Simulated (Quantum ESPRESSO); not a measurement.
Field gradients of MgSe from PBE PAW (JTH datasets; density from pw.x of a modified build of Quantum ESPRESSO, gradients reconstructed from it by a script). The input of pw.x:

```
&CONTROL
  calculation = 'scf'
  prefix = 'x'
  pseudo_dir = './pseudo'
  outdir = './out'
  tprnfor = .true.
/
&SYSTEM
  ibrav = 0
  nat = 4
  ntyp = 2
  ecutwfc = 40
  ecutrho = 160
  occupations = 'fixed'
  nbnd = 20
/
&ELECTRONS
  conv_thr = 1e-11
/
ATOMIC_SPECIES
Mg 24.305 Mg.GGA_PBE-JTH.UPF
Se 78.971 Se.GGA_PBE-JTH.UPF
CELL_PARAMETERS angstrom
    4.221469886848     0.000000000000     0.000000000000
   -2.110734943424     3.655900163321     0.000000000000
    0.000000000000     0.000000000000     6.816720000000
ATOMIC_POSITIONS crystal
Mg     0.666667000000     0.333333000000     0.498310000000
Mg     0.333333666667     0.666666333333     0.998310000000
Se     0.666667000000     0.333333000000     0.870822075250
Se     0.333333666667     0.666666333333     0.370822075250
K_POINTS automatic
6 6 4 0 0 0
```
The cell was made here from a computed Materials Project entry: Se3 and its equivalents moved by 0.04 Å along (0.00, 0.00, -1.00), space group kept. The parent is MgSe in P6₃mc; whether this form has been observed was not checked. Stability against distortions was not tested.

Vzz is the sum of three terms, each taken along its main axis: the smooth valence density, the ions (nucleus and frozen core) with the augmentation charges of all other spheres, and the all-electron minus smooth density in the atom's own sphere. The split hangs on the datasets.  Cores are frozen. Mg had no test against all-electron runs.

```csv
site,smooth valence density,ions and other spheres,own sphere,Vzz (a.u.)
"Mg (atoms 1, 2)",-0.013,0.012,___,___
```

**Question.** Some entries are withheld; supply them.

**Answer.** 
- Mg (atoms 1, 2), own sphere: -0.025
- Mg (atoms 1, 2), Vzz (a.u.): -0.026
